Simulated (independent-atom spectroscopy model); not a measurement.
# Photoelectron survey of Bi₂Se₃

Material: Bi₂Se₃, density 6.82 g/cm³ (nominal value). Simulated without chemical shifts from Dirac-Slater cross sections, dipole angular factors and TPP-2M paths; analyser transmission is flat. The TPP-2M gap parameter is 0.3 eV. At this photon energy non-dipole terms are ignored and TPP-2M is extrapolated. Listed are full shells bound by more than 14 eV, with kinetic energy above 150 eV and area above 1 % of the strongest (a doublet is listed only if both partners pass the cuts on binding and kinetic energy, and then whole if its stronger partner passes 1 %); Auger lines and the 2s levels of N, O and F are left out, and shallow levels are bands in real solids.

Input settings:

```yaml
task: "xps"
elements: ["Bi", "Se"]
counts: [2, 3]
density: 6.82   # g/cm^3
photon_energy: 9251.7   # eV
source_analyser_angle: 54.7   # deg
valence_electrons: 28
tpp_gap_parameter: 0.3   # eV
```

Conditions: photon energy 9251.7 eV, 54.7° between source and analyser.

```
binding energy (eV)  assignment  relative intensity
               23.8    Bi 5d5/2                 3.1
               26.9    Bi 5d3/2                 2.5
               92.6    Bi 5p3/2                 6.5
              119.0    Bi 5p1/2                 3.9
              157.0    Bi 4f7/2                 2.8
              159.3       Bi 5s                 3.7
              160.7    Se 3p3/2                 4.6
              162.3    Bi 4f5/2                 2.3
              166.5    Se 3p1/2                 2.5
              229.6       Se 3s                 7.4
              440.1    Bi 4d5/2                22.9
              464.0    Bi 4d3/2                17.7
              678.8    Bi 4p3/2                31.9
              805.2    Bi 4p1/2                18.4
              939.0       Bi 4s                15.3
             1433.9    Se 2p3/2                28.8
             1474.3    Se 2p1/2                16.0
             1652.0       Se 2s                41.0
             2580.0    Bi 3d5/2                88.0
             2688.0    Bi 3d3/2                66.8
             3177.0    Bi 3p3/2               100.0
             3696.0    Bi 3p1/2                52.1
             3999.0       Bi 3s                36.5
```

Problem. How do the shares of the listed intensity compare with the atomic fractions?

Solution. Bi: 82.5 % of the intensity, 40.0 % of the atoms; Se: 17.5 % of the intensity, 60.0 % of the atoms. Subshell cross sections and mean free paths differ from peak to peak.
